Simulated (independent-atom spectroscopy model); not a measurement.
X-ray reflectivity of HfO₂ / SrTiO₃

Simulated: specular X-ray reflectivity by Parratt recursion with Névot-Croce roughness and Henke factors; no beam divergence or background; θ is the grazing angle of incidence, not 2θ. Photon energy 8047.8 eV; layers from the top.

```
 layer  density (g/cm³)  thickness (nm)  roughness of its top (nm)
  HfO₂             9.05            8.19                       0.49
SrTiO₃             5.12       substrate                       0.27
```

| θ (°) | log₁₀ R |
| --- | --- |
| 0.1 | -0.02 |
| 0.15 | -0.02 |
| 0.2 | -0.04 |
| 0.25 | -0.05 |
| 0.3 | -0.09 |
| 0.35 | -0.28 |
| 0.4 | -0.50 |
| 0.45 | -0.77 |
| 0.5 | -1.10 |
| 0.55 | -1.49 |
| 0.6 | -1.96 |
| 0.65 | -2.38 |
| 0.7 | -2.49 |
| 0.75 | -2.40 |
| 0.8 | -2.35 |
| 0.85 | -2.37 |
| 0.9 | -2.47 |
| 0.95 | -2.62 |
| 1 | -2.85 |
| 1.05 | -3.15 |
| 1.1 | -3.52 |
| 1.15 | -3.77 |
| 1.2 | -3.71 |
| 1.25 | -3.56 |
| 1.3 | -3.46 |
| 1.35 | -3.43 |
| 1.4 | -3.48 |
| 1.45 | -3.60 |
| 1.5 | -3.79 |
| 1.55 | -4.06 |
| 1.6 | -4.44 |
| 1.65 | -4.87 |
| 1.7 | -4.87 |
| 1.75 | -4.58 |
| 1.8 | -4.39 |
| 1.85 | -4.31 |
| 1.9 | -4.31 |
| 1.95 | -4.38 |
| 2 | -4.52 |
| 2.05 | -4.75 |
| 2.1 | -5.11 |
| 2.15 | -5.71 |
| 2.2 | -6.38 |
| 2.25 | -5.72 |
| 2.3 | -5.33 |
| 2.35 | -5.15 |
| 2.4 | -5.08 |
| 2.45 | -5.10 |
| 2.5 | -5.19 |
| 2.55 | -5.37 |

The reflectivity stays below one half from 0.4° on. Away from its ends the grid shows 4 minima deeper than 0.02 in log₁₀ R, and log₁₀ R is -5.4 at 2.55°.
